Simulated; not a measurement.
Task: CsH (CsCl type, Pm-3m) is relaxed with DFT-r²SCAN with PAW potentials. What lattice parameters of the conventional cell result?

Result: a = 3.814 Å.

Task: Is it a metal or does it have a gap at this level?

Result: A gap of 3.18 eV, direct.

The workflow started from a Materials Project entry (that database holds measured and hypothetical structures alike); the Crystallography Open Database copy checked does not list it. COD files the formula under space group No. 225. Whether it is the stable phase at ambient conditions was not checked. The r²SCAN relaxation kept the symmetry of its start; its stability against distortions is not shown here. Scalar-relativistic: spin–orbit coupling is off unless named, which matters more the heavier the elements.

Potentials: the later of the program's two PAW sets.
